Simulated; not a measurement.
## TlCl: input and output

Input file of the program:

```yaml
crystal:
  lattice:
    - [3.871263, 0.0, 0.0]
    - [0.0, 3.871263, 0.0]
    - [0.0, 0.0, 3.871263]
  atoms:
    - { symbol: Tl, position: [0.0, 0.0, 0.0] }
    - { symbol: Cl, position: [0.5, 0.5, 0.5] }
  symmetry: { tolerance: 0.0003 }
kpoints:
  mp_grid: { grid: [7, 7, 7], shift: [0, 0, 0] }
  band_path:
    path:
      - [0.0, 0.0, 0.0]
      - [0.0, 0.5, 0.0]
      - [0.5, 0.5, 0.0]
      - [0.0, 0.0, 0.0]
      - [0.5, 0.5, 0.5]
      - [0.0, 0.5, 0.0]
      - [0.5, 0.5, 0.5]
      - [0.5, 0.5, 0.0]
    npoints: 8
magnetization:
  spin_polarized: false
scf:
  occupations: { method: fermi_dirac }
  lower_state_search: "off"
  max_iter: 200
hamiltonian:
  pseudopotentials: { kind: paw }
  xc: pbe
basis:
  ecutwfc: 420
  fft_grid_basis: typed
output:
  forces: true
  stress: true
  eigenvalues: true
  bader: true
  populations: true
  elf: true
  write_potential: true
  volumetric_format: npy
  dos:
    e_range: [-12, 8]
    de: 0.05
    projected: { site_lists: { Cl: [Cl], Tl: [Tl] } }
checkpoint:
  read: saved_state
```

The saved state is an earlier solution for the same cell, perhaps on another mesh. 

Output (shortened):

```
SCF iter   1: F=—  Δρ=5.73e-4  dr2=2.45e-4
SCF iter   2: F=—  Δρ=1.85e-4  dr2=1.71e-5
SCF iter   3: F=—  Δρ=7.33e-5  dr2=7.79e-7
SCF iter   4: F=—  Δρ=3.42e-5  dr2=1.43e-7
SCF iter   5: F=-12525.6079 eV  Δρ=1.61e-6  dr2=5.85e-10
Free energy (F): -12525.6079 eV
Harris-Foulkes:  -12525.6079 eV  (|F-HF|=1.76e-9)
Internal energy: -12525.6079 eV  (E = F + TS)
E sigma→0 (E₀):  -12525.6079 eV
Entropy (-TS):    0.0000 eV (-0.000 meV/atom)
Fermi energy:    5.9975 eV
--- Per-component energies (eV) ---
  E_band       = -44.8251
  E_kinetic    = 491.9905
  E_local      = -1212.6093  (includes V_loc(G=0)·N_el)
  E_nonlocal   = 346.3878
  E_hartree    = 429.6427
  E_xc         = -338.2656
  E_vxc        = -264.2042  (∫ρ·V_xc dr)
  E_paw        = -10820.9588  (= ΣΔE_a)
  E_vpaw       = -265.6755  (= ΣTr[D̂ρ^β])
  E_aug_tail   = 0.0001  (compensation charges beyond the density's cutoff)
  E_ewald      = -1421.7953
  E_smearing   =  0.0000  (= −TS)
--- Stress (GPa, compression-positive) ---
        0.5142       0.0000       0.0000
        0.0000       0.5142       0.0000
        0.0000       0.0000       0.5142
  P = ⅓ Tr σ = 0.5142 GPa (5.142 kbar)
--- Bader charges: 2 sites ---
  site symbol  charge [e]  shift [e]
     0     Tl      0.7096     0.0000
     1     Cl     -0.7096     0.0000
```

Total energies depend on the potentials used, so only differences within one code and one set of settings carry meaning.

Origin: a known structure type with other elements, at an estimated volume, so it need not be a known compound.

Timing: the run behind this (2 atoms in its input) took 20 s on one thread (processor not recorded). The program was a development build.
